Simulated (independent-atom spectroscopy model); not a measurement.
**Microprobe k-ratios of Mg₂P₂O₇**

Material: Mg₂P₂O₇, density 3.145 g/cm³ (from a cell in the Crystallography Open Database). k-ratios are calculated against notional pure-element standards by Monte Carlo with 8000 tracks; absorption is included, secondary fluorescence is not, and H to Be give no line. Absorption of lines under 1 keV comes from tables that are poor there, so their k-ratios are uncertain by tens of per cent; lines near an edge of the matrix are ill-defined too.

Input settings:

```yaml
task: "epma"
elements: ["Mg", "P", "O"]
counts: [2, 2, 7]
density: 3.145   # g/cm^3
beam_energy: 10.0   # keV
take_off_angle: 40   # deg
```

Beam 10 keV at normal incidence, take-off angle 40°.

| line | mass share (%) | k-ratio | k / mass fraction | escaping fraction | mean depth (nm) |
| --- | --- | --- | --- | --- | --- |
| Mg Kα | 21.9 | 0.181 | 0.83 | 0.80 | 290 |
| P Kα | 27.8 | 0.236 | 0.85 | 0.90 | 270 |
| O Kα | 50.3 | 0.364 | 0.72 | 0.56 | 320 |

Run: 0.44 s of CPU time on 1 thread of Intel(R) Xeon(R) Processor @ 2.60GHz (shared host), peak memory 0.87 GiB. The time includes the standards where they had not yet been cached.
